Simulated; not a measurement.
A run. Input:

Input:
```yaml
crystal:
  lattice:
    - [0.0, 6.3427894316, 6.3427894316]
    - [6.3427894316, 0.0, 6.3427894316]
    - [6.3427894316, 6.3427894316, 0.0]
  atoms:
    - { symbol: Ge, position: [0.5714888554, 0.2855334339, 0.5714888554] }
    - { symbol: Ge, position: [0.9644665661, 0.6785111446, 0.6785111446] }
    - { symbol: Ge, position: [0.5714888554, 0.5714888554, 0.2855334339] }
    - { symbol: Ge, position: [0.6785111446, 0.9644665661, 0.6785111446] }
    - { symbol: Ge, position: [0.5714888554, 0.5714888554, 0.5714888554] }
    - { symbol: Ge, position: [0.6785111446, 0.6785111446, 0.6785111446] }
    - { symbol: Ge, position: [0.2855334339, 0.5714888554, 0.5714888554] }
    - { symbol: Ge, position: [0.6785111446, 0.6785111446, 0.9644665661] }
kpoints:
  mp_grid: { grid: [6, 6, 6] }
  band_path:
    path:
      - [[0.0, 0.0, 0.0], [0.5, 0.0, 0.5], [0.625, 0.25, 0.625]]  # Γ-X-U
      - [[0.375, 0.375, 0.75], [0.0, 0.0, 0.0], [0.5, 0.5, 0.5], [0.5, 0.25, 0.75], [0.5, 0.0, 0.5]]  # K-Γ-L-W-X
    npoints: 18
basis: { xc_grid: 2 }
hamiltonian:
  xc: pbesol
  pseudopotentials: { kind: paw }
scf:
  n_extra_bands: 16
  convergence: { dr2_threshold: 0.0000000001 }
  occupations: { method: gaussian, width: 0.05 }
checkpoint: { write: metal.run }
output:
  forces: true
  stress: true
  eigenvalues: true
  cutoff_correction: 700 eV
  dos:
    e_range: [-15.0, 12.0]
    de: 0.05
    nscf_kmesh: { grid: [9, 9, 9] }
    projected: { site_lists: { cell: [Ge] } }
```

Output (shortened):

```
Pseudopotential: Ge, paw, valence charge 14
Functional definition: PBEsol
Crystal: 8 atoms, lattice volume = 510.353 Å³
Basis set: ecut = 420 eV, 9841 PW (Γ), exchange–correlation on 120×120×120 points (8 copies of the dense FFT grid, shifted against one another)
Bands: 72, of which v1, the nominal top of the filled ones, is band 56 counted from 1 (55 counted from 0)
Symmetry: 48 space group operations
Space group: Fd-3m (ITA 227), of the structure as read, at distance tolerance 8.0e-5 Å
k-points: 16 of 216
SCF iter   1: F=—  HF=-34019.582139 eV  |F-HF|=—  |Δ(HF+E_count)|=         —  Δρ=2.38e-3  dr2=3.94e-2  ethr=1.77e-3  ⟨swp⟩=5.9  Hψ=4158  notcnv=0  defer=50
preconditioner: auto → LDOS
SCF iter   2: F=—  HF=-34019.588362 eV  |F-HF|=—  |Δ(HF+E_count)|=   6.22e-3  Δρ=1.13e-3  dr2=5.35e-3  ethr=3.52e-5  ⟨swp⟩=2.0  Hψ=2325  notcnv=0  defer=155
SCF iter   3: F=—  HF=-34019.587217 eV  |F-HF|=—  |Δ(HF+E_count)|=   1.15e-3  Δρ=7.01e-4  dr2=1.79e-3  ethr=4.78e-6  ⟨swp⟩=2.0  Hψ=1981  notcnv=0  defer=155
SCF iter   4: F=—  HF=-34019.585687 eV  |F-HF|=—  |Δ(HF+E_count)|=   1.53e-3  Δρ=2.21e-4  dr2=2.48e-4  ethr=1.60e-6  ⟨swp⟩=2.0  Hψ=1920  notcnv=0  defer=155
SCF iter   5: F=—  HF=-34019.585531 eV  |F-HF|=—  |Δ(HF+E_count)|=   1.56e-4  Δρ=4.91e-5  dr2=1.30e-5  ethr=2.21e-7  ⟨swp⟩=2.0  Hψ=1897  notcnv=0  defer=155
SCF iter   6: F=—  HF=-34019.585519 eV  |F-HF|=—  |Δ(HF+E_count)|=   1.22e-5  Δρ=1.08e-5  dr2=9.84e-7  ethr=1.16e-8  ⟨swp⟩=2.0  Hψ=1897  notcnv=0  defer=155
SCF iter   7: F=—  HF=-34019.585351 eV  |F-HF|=—  |Δ(HF+E_count)|=   1.67e-4  Δρ=2.96e-6  dr2=8.64e-8  ethr=8.79e-10  ⟨swp⟩=2.0  Hψ=1260  notcnv=0  defer=155
SCF iter   8: F=—  HF=-34019.585351 eV  |F-HF|=—  |Δ(HF+E_count)|=   9.63e-9  Δρ=6.21e-7  dr2=3.18e-9  ethr=7.72e-11  ⟨swp⟩=2.0  Hψ=1260  notcnv=0  defer=155
SCF iter  10: F=-34019.585351 eV  HF=-34019.585351 eV  |F-HF|=1.46e-11  |Δ(HF+E_count)|=  1.46e-11  Δρ=2.22e-8  dr2=2.70e-12  ethr=1.00e-12  ⟨swp⟩=11.9  Hψ=5328  notcnv=0
SCF 1 converged in 10 iterations: F = -34019.585351 eV  dr2 = 2.70e-12
NSCF: frozen V_eff on 110 k-points
NSCF: frozen V_eff on 35 k-points
SCF converged after 10 iterations
Free energy (F): -34019.585351 eV
Harris-Foulkes:  -34019.585351 eV  (|F-HF|=1.46e-11)
Internal energy: -34019.576102 eV  (E = F + TS)
E sigma→0 (E₀):  -34019.580727 eV
Entropy (-TS):   -0.009249 eV (-1.156 meV/atom)
Estimated correction to a cutoff of 700 eV: -0.010624 eV
Fermi energy:    0.018986 eV
--- Per-component energies (eV) ---
  E_band       = -2140.284234
  E_kinetic    = 883.268080
  E_local      = -34325.074116  (includes V_loc(G=0)·N_el)
  E_nonlocal   = 3348.736776
  E_hartree    = 15470.951015
  E_xc         = -592.389949
  E_vxc        = -507.309095  (∫ρ·V_xc dr)
  E_paw        = -15819.585657  (= ΣΔE_a)
  E_vpaw       = -2481.810289  (= ΣTr[D̂ρ^β])
  E_aug_tail   = 0.002315  (compensation charges beyond the density's cutoff)
  E_ewald      = -2992.828055
  E_core_change = 7.343490  (= ΣΔE_core)
  E_smearing   = -0.009249  (= −TS)
  E_closure    = 0.000000  (closes the sum)
  Σ components = -34019.585351   (vs F -34019.585351, Δ=0.00e0)
  [band-id]    e_kinetic+e_local+e_nonlocal+2·e_hartree+e_vxc+e_vpaw+e_augmentation_tail = -2140.284300   (vs E_band -2140.284234, Δ=-6.60e-5)
--- Forces (eV/Å), atoms counted from 1 ---
  atom   1  Ge     0.00001137    -0.00001137     0.00001137
  atom   2  Ge     0.00001137    -0.00001137    -0.00001137
  atom   3  Ge     0.00001137     0.00001137    -0.00001137
  atom   4  Ge    -0.00001137     0.00001137    -0.00001137
  atom   5  Ge    -0.00001137    -0.00001137    -0.00001137
  atom   6  Ge     0.00001137     0.00001137     0.00001137
  atom   7  Ge    -0.00001137     0.00001137     0.00001137
  atom   8  Ge    -0.00001137    -0.00001137     0.00001137
  max |Σ_I F_I| component: 3.01e-17 eV/Å
--- Stress (GPa, compression-positive) ---
       -0.000165       0.000000       0.000000
        0.000000      -0.000165       0.000000
        0.000000       0.000000      -0.000165
  P = ⅓ Tr σ = -0.0002 GPa (-0.002 kbar)
--- Band table (eV; the first three rows and the last of 16) ---
  k-point 0: bands = ["-25.0648", "-24.8874", "-24.8874", "-24.8874", "-24.8568", "-24.8568", "-24.8568", "-24.8494", "-24.8494", "-24.7574", "-24.7574", "-24.7469", "-24.7173", "-24.7173", "-24.7173", "-24.7067", "-24.7067", "-24.7067", "-24.6984", …
  k-point 1: bands = ["-25.0590", "-24.9076", "-24.8905", "-24.8905", "-24.8538", "-24.8538", "-24.8508", "-24.8448", "-24.8448", "-24.7626", "-24.7626", "-24.7438", "-24.7260", "-24.7260", "-24.7149", "-24.7125", "-24.7125", "-24.6997", "-24.6997", …
  k-point 2: bands = ["-25.0443", "-24.9409", "-24.8948", "-24.8948", "-24.8528", "-24.8528", "-24.8466", "-24.8281", "-24.8281", "-24.7808", "-24.7808", "-24.7410", "-24.7349", "-24.7349", "-24.7136", "-24.7111", "-24.7111", "-24.7028", "-24.7028", …
  k-point 15: bands = ["-24.9986", "-24.9986", "-24.9062", "-24.9062", "-24.8430", "-24.8430", "-24.8255", "-24.8255", "-24.7954", "-24.7954", "-24.7892", "-24.7892", "-24.7448", "-24.7448", "-24.7109", "-24.7109", "-24.7073", "-24.7073", "-24.7031", …
```

Cost: very roughly 2.7 core-minutes on shared cores.

The start of the workflow was typed in or built on a structure type. Its sites differ from those of the usual phase in this space group: another stacking or structure type. The PBEsol relaxation kept the symmetry of its start; its stability against distortions is not shown here. The volume moved by 47 % from the start of the relaxation. Spin–orbit coupling is left out wherever it is not named.

Potentials: the later of the program's two PAW sets.

The program is a plane-wave DFT code.
